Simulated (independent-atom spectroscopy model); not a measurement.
# X-ray reflectivity of C / GaAs

Calculated: specular X-ray reflectivity by Parratt recursion with Névot-Croce roughness and Henke factors; no beam divergence or background; θ is the grazing angle of incidence, not 2θ. Photon energy 6930.3 eV; layers from the top.

```
layer  density (g/cm³)  thickness (nm)  roughness of its top (nm)
    C             1.88            15.7                       0.17
 GaAs             5.32       substrate                       0.56
```

(θ (°), log₁₀ R): (0.100, 0.00), (0.150, 0.00), (0.200, 0.00), (0.250, -0.01), (0.300, -0.07), (0.350, -0.18), (0.400, -0.81), (0.450, -1.31), (0.500, -2.01), (0.550, -2.80), (0.600, -2.40), (0.650, -2.21), (0.700, -2.28), (0.750, -2.56), (0.800, -3.13), (0.850, -4.26), (0.900, -3.44), (0.950, -3.08), (1.000, -3.03), (1.050, -3.20), (1.100, -3.63), (1.150, -4.72), (1.200, -4.45), (1.250, -3.80), (1.300, -3.63), (1.350, -3.69), (1.400, -3.98), (1.450, -4.66), (1.500, -5.93), (1.550, -4.51), (1.600, -4.17), (1.650, -4.13), (1.700, -4.30), (1.750, -4.73), (1.800, -5.75), (1.850, -5.25), (1.900, -4.71), (1.950, -4.56), (2.000, -4.62), (2.050, -4.88), (2.100, -5.43), (2.150, -5.80), (2.200, -5.25), (2.250, -4.99), (2.300, -4.95), (2.350, -5.09), (2.400, -5.42), (2.450, -5.84), (2.500, -5.70), (2.550, -5.41)

The reflectivity stays below one half from 0.4° on. Away from its ends the grid shows 7 minima deeper than 0.02 in log₁₀ R, and log₁₀ R is -5.4 at 2.55°.
